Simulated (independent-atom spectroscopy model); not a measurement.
**Ce₂C₃N₆: photoelectron survey**

Material: Ce₂C₃N₆, density 4.167 g/cm³ (from a DFT-relaxed cell). Simulated without chemical shifts from Dirac-Slater cross sections, dipole angular factors and TPP-2M paths; analyser transmission is flat. The TPP-2M gap parameter is set to 0, which shortens the paths if the solid is an insulator. Listed are full shells bound by more than 14 eV, with kinetic energy above 150 eV and area above 1 % of the strongest (a doublet is listed only if both partners pass the cuts on binding and kinetic energy, and then whole if its stronger partner passes 1 %); Auger lines and the 2s levels of N, O and F are left out, and shallow levels are bands in real solids.

Conditions: photon energy 1486.7 eV, 45° between source and analyser.

Peaks as binding energy (eV) (assignment, relative intensity): 17.0 (Ce 5p3/2, 2.8), 19.8 (Ce 5p1/2, 1.4), 37.8 (Ce 5s, 1.4), 109.0 (Ce 4d, 42.0), 206.5 (Ce 4p3/2, 16.3), 223.2 (Ce 4p1/2, 7.8), 284.2 (C 1s, 7.3), 291.0 (Ce 4s, 6.1), 401.6 (N 1s, 24.3), 883.8 (Ce 3d5/2, 100.0), 902.4 (Ce 3d3/2, 68.0), 1187.0 (Ce 3p3/2, 26.2), 1274.0 (Ce 3p1/2, 9.7).

Question: How do the shares of the listed intensity compare with the atomic fractions?

Answer: Ce: 89.9 % of the intensity, 18.2 % of the atoms; N: 7.8 % of the intensity, 54.5 % of the atoms; C: 2.3 % of the intensity, 27.3 % of the atoms. Subshell cross sections and mean free paths differ from peak to peak.
